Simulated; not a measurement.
**Property card for two-dimensional FGe**

FGe:
```
FGe
1.0
    4.28452     0.00000     0.00000
   -2.14226     3.71050     0.00000
    0.00000     0.00000    35.00000
Ge F
2 2
Direct
  0.33333   0.66667   0.49164
  0.66667   0.33333   0.50836
  0.33333   0.66667   0.44103
  0.66667   0.33333   0.55897
```
Free-standing layer in the xy plane with vacuum along z and no interaction between images.

Method: PBE (plane waves, PAW). Lattice and atoms are relaxed at this level; other levels are named.

Structure:

```yaml
In-plane lattice: a = 4.285 Å
distance_between_the_outermost_nuclei: 4.13 Å
```

Electronic structure:

```yaml
electronic_character: zero-gap semimetal without spin–orbit coupling
work_function: 7.05 eV
Gap with spin–orbit coupling: about 0.11 eV on the mesh and path
```

Phonons:

```yaml
highest_zone_centre_frequency: 82.7 meV
Dynamical stability at Γ: no clearly imaginary mode
```

Space group P-3m1 (capped honeycomb (chair)-type). The layer was typed in or built on a layer type; whether it exists free-standing was not checked. Symmetry was held in the PBE relaxation. Without spin–orbit coupling, the highest filled and lowest empty bands touch at Γ; the coupling splits them and opens the gap. As this level gives no gap, phonon frequencies hold no LO–TO term and depend on the k-mesh and smearing (Fermi–Dirac, 0.1 eV here). Spin–orbit coupling is left out wherever it is not named.

Potentials: the later of the program's two PAW sets.
